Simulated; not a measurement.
BaTiO$_{3}$ (cubic perovskite), relaxed and computed with several functionals (plane waves, PAW).

```tsv
functional	a (Å)	gap (eV)	B₀ by P(V) fit (GPa)
HSE06	(withheld)	(withheld)	(withheld)
r²SCAN	3.994	2.18	181
PBE	4.019	1.79	163
LDA	3.935	1.83	195
```

Task: What belongs in the gaps?

Result: 
- HSE06, a (Å): 3.977
- HSE06, gap (eV): 3.26
- HSE06, B₀ by P(V) fit (GPa): 186

Not the usual ambient phase: BaTiO3, cubic perovskite. Unstable at this level: BaTiO3, cubic perovskite with r²SCAN; BaTiO3, cubic perovskite with LDA. All cells were relaxed under the symmetry of their starts (and spin orders); stability against distortions was not tested throughout. Rows with no word on spin ran without spin polarisation. Scalar-relativistic: spin–orbit coupling is off unless named, which matters more the heavier the elements.

Potentials: the earlier of the program's two PAW sets. The files were generated under PBE; for other functionals the program regenerates the frozen cores, and for LDA and PBEsol the local potential too.

The program is a plane-wave DFT code.
